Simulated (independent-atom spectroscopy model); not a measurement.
Angle-resolved photoemission from 0.86 nm WSe₂ on Si

Model calculation of the angle-resolved photoelectron peak ratio of a uniform film on a substrate, with effective attenuation lengths from TPP-2M inelastic mean free paths (nominal band gaps) corrected for elastic scattering by the single-scattering albedo, Dirac-Hartree-Slater cross sections, magic-angle geometry in the dipole approximation. Angles are from the surface normal. Film WSe₂ (8.22 g/cm³) on Si (2.33 g/cm³), photon energy 9251.7 eV, peaks W 3p3/2 (film) and Si 1s (substrate).

Attenuation lengths: 8.18 nm for the film peak in the film, 8.64 nm for the substrate peak in the film and 12.1 nm in the substrate.

The ratio is R = R∞·[1 − exp(−d/(L_f cos θ))]/exp(−d/(L_s cos θ)), with L_f and L_s the first two lengths and R∞ = 0.9496 the ratio of the bulk signals, which holds the third.

```
emission angle (°)  film/substrate ratio
                 0                 0.105
                10                 0.106
                20                 0.112
                30                 0.122
                40                 0.139
                45                 0.151
                50                 0.167
                55                 0.189
```
